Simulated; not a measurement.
The relaxed structure here is a generated cell of TaN: the first start was made by placing the elements on the sites of a structure type, and the end was not matched to a known phase here, so it may be hypothetical. Known forms of TaN include space group No. 225.

The end point of a relaxation of TaN. All values below come from PBEsol (plane waves to 420 eV, PAW, scalar-relativistic).

```
CELL_PARAMETERS angstrom
      2.72244     0.00000     0.00000
      0.00000     2.72244     0.00000
      0.00000     0.00000     2.72244
ATOMIC_POSITIONS crystal
  N  0.00000 0.00000 0.00000
  Ta 0.50000 0.50000 0.50000
```

Q: Find the space group and the Wyckoff positions (tolerance 0.01 Å).

A: Space group Pm-3m (No. 221); a = 2.722 Å, b = 2.722 Å, c = 2.722 Å, α = 90.00°, β = 90.00°, γ = 90.00°

| atom | site | symmetry | x | y | z |
|---|---|---|---|---|---|
| N | 1a | m-3m | 0.0000 | 0.0000 | 0.0000 |
| Ta | 1b | m-3m | 0.5000 | 0.5000 | 0.5000 |

This is the CsCl type.

Q: Give the shortest distances between elements (the closest pairs, up to four, under 3.6 Å).

A: N–Ta 2.36 Å; N–N 2.72 Å; Ta–Ta 2.72 Å.

The volume per atom is 10.09 Å³ and the density is 16.04 g/cm³. The band gap comes out as zero (metallic) and the density of states at the Fermi level is about 0.26 states/eV/atom (0.05 eV Fermi–Dirac broadening, 17×17×17 k-mesh).

No spin polarisation in the result.

The run could not lose the symmetry of its start, so the end can be a saddle point.
